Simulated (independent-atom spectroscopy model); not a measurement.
Cs₂YTlBr₆: ion backscattering

Material: Cs₂YTlBr₆, density 3.948 g/cm³ (from a DFT-relaxed cell). Calculated for a thin film: kinematic factor at the mean atomic weight, Rutherford cross section in the laboratory frame with L'Ecuyer screening, area = atoms × cross section. Energy loss, isotope splitting and nuclear resonances are left out, resolution is ideal, and atoms about as light as the ion give no peak.

Input settings:

```yaml
task: "rbs"
elements: ["Cs", "Y", "Tl", "Br"]
counts: [2, 1, 1, 6]
density: 3.948   # g/cm^3
ion: "He"
ion_energy: 1.0   # MeV
scattering_angle: 170   # deg
```

Conditions: 1 MeV ⁴He ions, scattering angle 170°.

```
energy (keV)  assignment  relative intensity  kinematic factor  cross section (b/sr)
         820          Br               100.0            0.8195                  6.34
         836           Y                20.7            0.8362                  7.87
         887          Cs                81.8            0.8873                  15.6
         925          Tl                87.5            0.9252                  33.3
```

Question: How do the shares of the listed intensity compare with the atomic fractions?

Answer: Br: 34.5 % of the intensity, 60.0 % of the atoms; Tl: 30.2 % of the intensity, 10.0 % of the atoms; Cs: 28.2 % of the intensity, 20.0 % of the atoms; Y: 7.1 % of the intensity, 10.0 % of the atoms. The Rutherford cross section grows roughly as Z².
